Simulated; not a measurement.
**AcSi2 in the AlB2-type structure**

Computed with an electronic-structure code (plane waves, PAW, 600 eV cutoff): PBEsol, scalar-relativistic, no spin polarisation, Γ-centred 8×8×8 mesh, 0.05 eV Gaussian smearing; PAW files: the program's generated set soft_2.

```
CELL_PARAMETERS angstrom
4.15309 0.00000 0.00000
-2.07655 3.59668 0.00000
0.00000 0.00000 4.57551
ATOMIC_POSITIONS crystal
Ac 0.00000 0.00000 0.00000
Si 0.33333 0.66667 0.50000
Si 0.66667 0.33333 0.50000
```

The start was a prototype's sites filled with these elements, not a measured cell.

Cell and atoms are those of this level's equilibrium.

The cell has space group P6/mmm (read at 0.01 Å). In it the stress is 0.04, 0.04, -0.08, 0.00, 0.00, 0.00 GPa, so the shape isn't fully relaxed, and the largest force component 0.000 eV/Å. Each change below starts from this cell, without further relaxation. Stress is in GPa, positive in compression, in the order xx, yy, zz, yz, xz, xy; energies are counted from the cell above and are free energies with the smearing's entropy, which match forces and stress in a metal.

Problem. One atom was moved along a Cartesian axis, and these forces appeared. Which atom, and about how far?
```tsv
atom	Fx (eV/Å)	Fy	Fz
Ac1	-0.076	0.000	0.000
Si2	0.038	-0.001	0.000
Si3	0.038	0.001	0.000
```

Solution. Atom 1 (Ac) is moved by 0.02 Å along x; the energy changes by 0.8 meV per cell.

Problem. What stress follows from an engineering strain of -2 % in yy, atoms carried along?

Solution. 1.50, 2.62, 1.05, 0.00, 0.00, 0.00 GPa; the energy changes by 9.7 meV per cell.
| atom | Fx (eV/Å) | Fy | Fz |
| --- | --- | --- | --- |
| Ac1 | 0.000 | 0.000 | 0.000 |
| Si2 | 0.000 | -0.150 | 0.000 |
| Si3 | 0.000 | 0.150 | 0.000 |
The change of the stress over the strain gives a clamped-atom stiffness of about 129 GPa for this component, a secant value that lies under the elastic constant in tension and over it in compression, by several per cent for each per cent of strain.
In a harmonic crystal the energy would rise by V(½Cε² − σ₀ε), with σ₀ the stress of the unstrained cell, = 11.4 meV, close to the run's value; the rest has the sign of the anharmonic part, which a secant stiffness overstates.

For elements this heavy, spin–orbit coupling would shift levels and gaps; it isn't included here. The cell is a metal with an odd number of electrons, and spin polarisation wasn't tried.

Timing: 3 timed runs behind this (PBEsol single point; inputs of 3 atoms) took 5.1 to 12 s of wall time each, on 4 threads (processor not recorded). The program was a development build.
